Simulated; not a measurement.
Input and command of a plane-wave DFT calculation:

```yaml
crystal:
  lattice:
    - [3.5408159163, 0.0, 0.0]
    - [0.0, 3.5408159163, 0.0]
    - [0.0, 0.0, 4.4741288073]
  atoms:
    - { symbol: V, position: [0.0, 0.5, 0.2351], spin: 2.0 }
    - { symbol: V, position: [0.5, 0.0, 0.7649], spin: 2.0 }
    - { symbol: Os, position: [0.0, 0.0, 0.0] }
    - { symbol: Os, position: [0.5, 0.5, 0.0] }
basis:
  ecutwfc: 420
kpoints:
  mp_grid: { grid: [6, 6, 4] }
hamiltonian:
  xc: pbe
scf:
  occupations: { method: gaussian, width: 0.1 }
  lower_state_search: "off"
output:
  forces: true
  stress: true
  eigenvalues: true
  populations: true
magnetization:
  spin_polarized: true
```

```bash
dft run input.yaml --threads 1 --pin off --max-ram 2560MiB --backend cpu --events-out ev --progress --plain --runs-dir out
```

Processor: Arm Neoverse V1, 1 thread, on a host shared with other jobs.

**Question.** How long does it run, and how much memory does it take?

**Answer.** About 17 s on 1 thread of Arm Neoverse V1, with other jobs on the host, peak memory 0.39 GiB. It solves 38 bands at 30 k points (the mesh reduced by the symmetry that the task leaves, which can be less than the crystal's) with about 1083 plane waves, in 18 SCF iterations.
